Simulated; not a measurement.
An input:

Input:
```yaml
crystal:
  lattice:
    - [-1.3174167092, 1.5027650806, 3.3501092204]
    - [1.3174167092, -1.5027650806, 3.3501092204]
    - [1.3174167092, 1.5027650806, -3.3501092204]
  atoms:
    - { symbol: Br, position: [0.0, 0.0, 0.0] }
kpoints:
  mp_grid: { grid: [20, 20, 20] }
basis: { xc_grid: 2 }
hamiltonian:
  xc: lda
  pseudopotentials: { kind: paw }
scf:
  occupations: { method: gaussian, width: 0.05 }
relax:
  f_tol: 0.01
  max_steps: 60
  cell: { stress_tol: 0.008 }
output: { eigenvalues: true }
```

Question: How many symmetry operations and irreducible k-points will the run report?

Answer: 8 operations, 1166 of 8000 k-points.

Question: With a cutoff of 420 eV, how many plane waves at Γ?

Answer: 515.

It took about 4 core-minutes (a rough figure) on shared server cores.

Space group Immm. The first step of the workflow began from a Materials Project structure, measured or hypothetical; the Crystallography Open Database copy checked does not list it. It is not the usual solid phase (space group No. 64). Symmetry was held in the LDA relaxation; whether a distortion lowers the energy is not shown. The substance is a gas or liquid at ambient conditions.

Potentials: the later of the program's two PAW sets.

The program is a plane-wave DFT code.
